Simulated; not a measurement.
Problem. Each is relaxed and computed with an electronic-structure code at the PBE level (PAW). Which is the only metal?
A. TaN, I4_1md (Ta on 4a, N on 4a)
B. NbN, I4_1md (Nb on 4a, N on 4a)
C. KTaO3, cubic perovskite
D. TaC, I4_1md (Ta on 4a, C on 4a)

Solution. D, TaC, I4_1md (Ta on 4a, C on 4a). TaC: metal; TaN: gap 0.57 eV (indirect); NbN: gap 0.32 eV (indirect); KTaO3: gap 2.16 eV (indirect). Constructed cells (a structure type filled with these elements, in neither database checked): TaC, I4_1md (Ta on 4a, C on 4a); TaN, I4_1md (Ta on 4a, N on 4a); NbN, I4_1md (Nb on 4a, N on 4a). Not the usual ambient phase: TaC, I4_1md (Ta on 4a, C on 4a); TaN, I4_1md (Ta on 4a, N on 4a); NbN, I4_1md (Nb on 4a, N on 4a). Unstable at this level: KTaO3, cubic perovskite. All cells were relaxed under the symmetry of their starts (and spin orders); stability against distortions was not tested throughout. Rows with no word on spin ran without spin polarisation. Spin–orbit coupling is left out wherever it is not named.

Potentials: the later of the program's two PAW sets.
